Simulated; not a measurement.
PbS:
```cif
data_Pb4S4
_chemical_formula_sum 'Pb4 S4'
_space_group_name_H-M_alt 'Pnma'
_space_group_IT_number 62
_space_group_name_Hall '-P 2ac 2n'
_cell_length_a 12.04169
_cell_length_b 4.20915
_cell_length_c 4.34471
_cell_angle_alpha 90.000
_cell_angle_beta 90.000
_cell_angle_gamma 90.000
loop_
_atom_site_label
_atom_site_type_symbol
_atom_site_symmetry_multiplicity
_atom_site_Wyckoff_symbol
_atom_site_fract_x
_atom_site_fract_y
_atom_site_fract_z
_atom_site_occupancy
Pb1 Pb 4 c 0.37193 0.25000 0.30969 1
S1 S 4 c 0.14358 0.25000 0.38201 1
```

Relaxed with r²SCAN+D4.

**Question.** Decompose the optical modes at the zone centre into irreducible representations, and say which are infrared and Raman allowed.

**Answer.** Point group mmm: Γ_opt = 4Ag + 2Au + 2B1g + 3B1u + 4B2g + B2u + 2B3g + 3B3u. Infrared: B1u, B2u, B3u. Raman: Ag, B1g, B2g, B3g.

**Question.** Assign frequencies (DFPT, plane-wave PAW r²SCAN+D4; without the LO–TO term).

**Answer.** Ag 2i, B3g 19, Au 41, B1g 44, B2g 45, B3u 46, B2g 55, Ag 61, B1u 81, B2u 107, B3g 109, Ag 131, B1u 134, B1g 151, Au 153, B3u 158, B2g 168, Ag 168, B3u 181, B1u 212, B2g 254 cm⁻¹.

Subscripts of B labels follow the axes of the standard setting.

The workflow started from a Materials Project entry (that database holds measured and hypothetical structures alike); the Crystallography Open Database copy checked does not list it. It is not the phase usual at ambient conditions (space group No. 225). The cell was relaxed with r²SCAN+D4 under the symmetry of its start; of distortions, only those at the zone centre were tested. Scalar-relativistic: spin–orbit coupling is off unless named, which matters more the heavier the elements.

Potentials: the earlier of the program's two PAW sets.
